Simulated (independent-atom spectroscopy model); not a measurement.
Angle-resolved photoemission from 2.8 nm BaTiO₃ on GaAs

Model calculation of the angle-resolved photoelectron peak ratio of a uniform film on a substrate, with effective attenuation lengths from TPP-2M inelastic mean free paths (nominal band gaps) corrected for elastic scattering by the single-scattering albedo, Dirac-Hartree-Slater cross sections, magic-angle geometry in the dipole approximation. Angles are from the surface normal. Film BaTiO₃ (5.58 g/cm³) on GaAs (5.32 g/cm³), photon energy 1253.6 eV, peaks Ba 3d5/2 (film) and As 3p3/2 (substrate).

Attenuation lengths: 0.891 nm for the film peak in the film, 1.78 nm for the substrate peak in the film and 1.98 nm in the substrate.

The ratio is R = R∞·[1 − exp(−d/(L_f cos θ))]/exp(−d/(L_s cos θ)), with L_f and L_s the first two lengths and R∞ = 2.957 the ratio of the bulk signals, which holds the third.

| emission angle (°) | film/substrate ratio |
| --- | --- |
| 0 | 13.7 |
| 10 | 14.0 |
| 20 | 15.3 |
| 30 | 17.7 |
| 40 | 22.7 |
| 45 | 27.1 |
| 50 | 34.0 |
| 55 | 45.9 |
